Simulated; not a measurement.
The relaxed structure here is a generated cell of Mg: the first start was made by placing the elements on the sites of a structure type, and the end was not matched to a known phase here, so it may be hypothetical. Known forms of Mg include space group No. 194.

One stationary structure of Mg. Space group Pm-3m (No. 221), simple cubic type. These are r2SCAN (plane waves to 500 eV, PAW, scalar-relativistic) values and carry that method's errors.

```cif
data_Mg
_chemical_formula_sum 'Mg1'
_space_group_name_H-M_alt 'Pm-3m'
_space_group_IT_number 221
_space_group_name_Hall '-P 4 2 3'
_cell_length_a 2.99535
_cell_length_b 2.99535
_cell_length_c 2.99535
_cell_angle_alpha 90.000
_cell_angle_beta 90.000
_cell_angle_gamma 90.000
loop_
_atom_site_label
_atom_site_type_symbol
_atom_site_symmetry_multiplicity
_atom_site_Wyckoff_symbol
_atom_site_fract_x
_atom_site_fract_y
_atom_site_fract_z
_atom_site_occupancy
Mg1 Mg 1 a 0.00000 0.00000 0.00000 1
```

For Mg, the volume per atom is 26.87 Å³ and the band gap is no gap (metallic). The density of states at the Fermi level comes out as about 0.43 states/eV/atom (0.05 eV Fermi–Dirac broadening, 15×15×15 k-mesh) and the shortest distances comes out as Mg–Mg 3.00 Å. The k-mesh is 15×15×15.

No spin polarisation in the result.

The run could not lose the symmetry of its start, so the end can be a saddle point.
